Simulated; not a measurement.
## How far is this HfTiSi2 from the hull?

Computed with an electronic-structure code, DFT PBE, scalar-relativistic, plane waves, PAW. All cells share a 420 eV cutoff and Γ-centred k meshes spaced at most about 0.3 Å⁻¹ (about 0.25 or finer for metals, 2π included). No spin polarisation.

The zero of energy is the elements' standard structures at the same level; no fitted shifts are applied.

All energies are static (0 K, no zero-point motion). These runs have no spin–orbit coupling, which can matter for Hf.

The competitors are the elements and 14 reference phases of this chemical system (from databases or known types, among them Hf2Si, Hf3Si2, Hf5Si3, HfSi, HfSi2, HfSi7, HfTi, HfTi3), relaxed at the same level; other known phases may be missing.

The candidate was reached from: Ti between sheets of the LaSi2 type, stage 1.

```
Hf Ti Si
1.0
    11.60296    0.00000    0.00000
     0.00000    3.80898    0.00000
     0.00000    0.00000    2.92228
Hf Ti Si
2 2 4
Direct
  0.00000 0.00000 0.00000
  0.50000 0.00000 0.00000
  0.25000 0.00000 0.19083
  0.75000 0.00000 0.80917
  0.13837 0.50000 0.60915
  0.86163 0.50000 0.39085
  0.63837 0.50000 0.39085
  0.36163 0.50000 0.60915
```

The lowest competing mixture at this composition:

```csv
phase,space group,source,share of atoms,ΔE_f (eV/atom)
HfSi,Pnma (No. 62),Materials Project,0.5000,-0.813
TiSi,Pnma (No. 62),Materials Project,0.5000,-0.774
```

Problem. What are the hull's energy here, the candidate's formation energy and its margin?

Solution. The hull lies at -0.793 eV/atom, the weighted sum of the last column. The candidate has -0.488 eV/atom, which is 0.31 eV/atom above it. The candidate matches no cell in the subsets of the Crystallography Open Database and the Materials Project at hand. The margin is far too high for a likely synthesis.
